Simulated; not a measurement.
NbIr3 (Cu3Au type, Pm-3m) is relaxed with plane-wave PAW PBE. What lattice parameters of the conventional cell result?

a = 3.921 Å.

The workflow started from an entry of the Crystallography Open Database (COD). Whether it is the stable phase at ambient conditions was not checked. The PBE relaxation kept the symmetry of its start; its stability against distortions is not shown here. No spin polarisation was allowed. Scalar-relativistic: spin–orbit coupling is off unless named, which matters more the heavier the elements.

Potentials: the later of the program's two PAW sets.
